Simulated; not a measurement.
NiRuN2:
```
CELL_PARAMETERS angstrom
      1.40802     0.81292     6.10650
     -1.40802     0.81292     6.10650
      0.00000    -1.62584     6.10650
ATOMIC_POSITIONS crystal
  Ru 0.50000 0.50000 0.50000
  Ni 0.00000 0.00000 0.00000
  N  0.90224 0.90224 0.90224
  N  0.09776 0.09776 0.09776
```

Relaxed with PBE. Special points in fractions of this cell's reciprocal vectors: Γ (0.000, 0.000, 0.000); T (0.500, 0.500, 0.500); H2 (0.822, 0.178, 0.500); H0 (0.500, -0.178, 0.178); L (0.500, 0.000, 0.000); S0 (0.339, -0.339, 0.000); S2 (0.661, 0.000, 0.339); F (0.500, 0.000, 0.500).

Question: List the band energies nearest the Fermi level at these points for DFT-PBE with PAW potentials.

Answer: In eV from the Fermi level; about four levels below and three above (degenerate sets whole), none deeper than 8.9 eV; … stands for higher levels left out; points with the same levels are listed once.

| k | below | above |
|---|---|---|
| Γ | -1.28 -1.28 -0.75 -0.75 | 3.84 3.84 … |
| T | -2.00 -2.00 -1.32 -1.32 -0.97 | 0.44 0.44 3.35 3.35 |
| H2 | -1.37 -1.02 -0.63 -0.32 | 0.38 1.00 3.52 |
| L | -1.03 -0.38 -0.13 -0.12 | 0.62 0.67 3.33 |
| S0 | -1.35 -0.95 -0.80 -0.17 | 0.34 1.00 3.57 |
| F | -1.62 -1.53 -0.38 -0.12 | 0.33 1.31 3.53 |

Space group R-3m. The start of the workflow was typed in or built on a structure type; neither database checked (COD, Materials Project) lists it. Whether it is the stable phase at ambient conditions was not checked. The cell was relaxed with PBE under the symmetry of its start; whether a distortion lowers the energy is not shown. The workflow began spin-polarised and lost its moments. Its formation energy is positive at this level, so the cell may be metastable or incomplete. Scalar-relativistic: spin–orbit coupling is off unless named, which matters more the heavier the elements.

Potentials: the earlier of the program's two PAW sets.
